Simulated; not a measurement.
A starting guess for CaNbHO₂:

```
CELL_PARAMETERS angstrom
      3.86590     0.00000     0.00000
      0.00000     3.86590     0.00000
      0.00000     0.00000     3.61010
ATOMIC_POSITIONS crystal
  Ca 0.50000 0.50000 0.50000
  Nb 0.00000 0.00000 0.00000
  O  0.50000 0.00000 0.00000
  O  0.00000 0.50000 0.00000
  H  0.00000 0.00000 0.50000
```

Spin-polarised; directions of the starting spins, atom by atom: 0 ↑ 0 0 0.

Question: What pressure does PBE in a plane-wave PAW code find here?

Answer: 26.2 GPa.

Question: Cell and atoms are relaxed under the start's symmetry. What changes?

Answer: The volume grows by 13.0 % and the energy changes by -119 meV/atom; space group P4/mmm. Structure at the end of this first relaxation, on a coarse k-mesh:
```
CELL_PARAMETERS angstrom
      4.06901     0.00000     0.00000
      0.00000     4.06901     0.00000
      0.00000     0.00000     3.68290
ATOMIC_POSITIONS crystal
  Ca 0.50000 0.50000 0.50000
  Nb 0.00000 0.00000 0.00000
  O  0.50000 0.00000 0.00000
  O  0.00000 0.50000 0.00000
  H  0.00000 0.00000 0.50000
```

The start of the workflow was typed in or built on a structure type; neither database checked (COD, Materials Project) lists it. Its standing as an ambient phase is unchecked. Symmetry was held in the PBE relaxation; its stability against distortions is not shown here. The workflow began spin-polarised and lost its moments. The cell computed holds one magnetic atom, so no antiferromagnetic order was within reach.

Potentials: the earlier of the program's two PAW sets.
